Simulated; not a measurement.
# TiTc: stiffness from a series of strains

```xyz
2
Lattice="3.1100 0.0000 0.0000 0.0000 3.1100 0.0000 0.0000 0.0000 3.1100" Properties=species:S:1:pos:R:3 pbc="T T T"
Ti    1.5550    1.5550    1.5550
Tc    0.0000    0.0000    0.0000
```

Atoms are numbered in the order listed.

The cell comes from COD entry 1527274, which wasn't checked; take it as a given geometry.

Spin polarisation is left out, and whether a magnetic state lies lower isn't shown here.

Method: DFT, PBEsol, all-electron LAPW, scalar-relativistic.

The runs use a Γ-centred 12×12×12 k mesh, Fermi–Dirac smearing of 0.08 eV, basis error target 0.25 meV/atom, no spin polarisation.

The strain is applied along the Cartesian axes of the cell as listed (the other components stay zero). Fractional coordinates are held (clamped ions).

σ is the change of stress from the unstrained cell, whose pressure is -8.12 GPa (positive in compression); in σ tension is positive, so slopes are stress–strain coefficients at that pressure. In a metal the k mesh adds noise.

Only quantities that a quadratic follows smoothly over the whole series are listed; rougher ones are left out.

| εxx = εyy | σzz (GPa) | σxx (GPa) |
| --- | --- | --- |
| -0.0200 | -5.15 | -9.82 |
| 0.0000 | 0.00 | 0.00 |
| 0.0100 | 2.16 | 4.23 |
| 0.0200 | 4.10 | 8.04 |

Question: Fit the series and read off the stiffness at zero strain.

Answer: Least-squares fits y = p0 + p1 x + p2 x² to the rows give σzz (GPa): p1 = 231, p2 = -1300; σxx (GPa): p1 = 446, p2 = -2200. So 2 C12 = 231 GPa and C11 + C12 = 446 GPa.

Question: One run, at εxx = εyy = -0.0100, is withheld. Predict its row.

Answer: The fits give -2.45, -4.69; the run gave -2.43, -4.67.

Cost: 5 timed runs behind this (inputs of 2 atoms) took 21 to 34 s of wall time each (median 33 s), on one thread of Intel Xeon 6975P-C (Granite Rapids). Launch command: `dft run input.yaml --threads 1 --pin off --max-ram 3072MiB --backend cpu --events-out ev --progress --plain --runs-dir out`. The hosts were shared, and the program was a development build.
